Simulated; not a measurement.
ZrTa in space group Cmcm (No. 63; Zr on 4c, Ta on 4c), the unnamed program at the PBEsol level (PAW), all energies at zero smearing, with the estimated change up to a 700 eV cutoff added, with one set of potentials and settings (totals compare only within such a set). Cell of 4 atoms (2 Zr, 2 Ta): -27871.367 eV.

```
element             reference phase  E (eV/atom)
-------  --------------------------  -----------
Zr        Cmmm, 3 atoms in the cell   -4128.6684
Ta       Im-3m, 1 atoms in the cell   -9807.4091
```

Formation energy per atom, worked out: (-27871.367 − 2×(-4128.6684) − 2×(-9807.4091))/4 = 0.197 eV/atom (19 kJ per mol of atoms), at 0 K, without zero-point energy or fitted corrections.

The start of the workflow was typed in or built on a structure type; neither database checked (COD, Materials Project) lists it. Its standing as an ambient phase is unchecked. The cell was relaxed with PBEsol under the symmetry of its start; its stability against distortions is not shown here. No spin polarisation was allowed. Its formation energy is positive at this level, so the cell may be metastable or incomplete. The references are the lowest solids computed at this level, not always the standard phases. Spin–orbit coupling is left out wherever it is not named.

Potentials: the earlier of the program's two PAW sets. The files were generated under PBE; for other functionals the program regenerates the frozen cores, and for LDA and PBEsol the local potential too.
